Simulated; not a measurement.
Co$_{2}$N:
Space group P-3m1 (No. 164); a = 2.763 Å, b = 2.763 Å, c = 4.064 Å, α = 90.00°, β = 90.00°, γ = 120.00°

```
atom  site  symmetry       x       y       z
----  ----  --------  ------  ------  ------
N       1a      -3m.  0.0000  0.0000  0.0000
Co      2d       3m.  0.3333  0.6667  0.2424
```

This is the PBEsol-relaxed structure.

Q: All from the unnamed program at the PBEsol level (PAW), unless another level is named. Give the electronic character.

A: metallic (no gap).

Q: Give the formation energy from the elements (no fitted shifts).

A: 0.12 eV/atom.

Q: And the density of states at the Fermi level?

A: 1.1 states/eV per atom (mean over ±0.08 eV).

A made-up cell: these elements were put on the sites of a structure type; neither database checked (COD, Materials Project) lists it. COD files the formula under space group No. 58. Whether it is the stable phase at ambient conditions was not checked. The cell was relaxed with PBEsol under the symmetry of its start; whether a distortion lowers the energy is not shown. The workflow began spin-polarised and lost its moments. The references are the lowest solids computed at this level, not always the standard phases (solids in place of the gases).

Potentials: the earlier of the program's two PAW sets. The files were generated under PBE; for other functionals the program regenerates the frozen cores, and for LDA and PBEsol the local potential too.
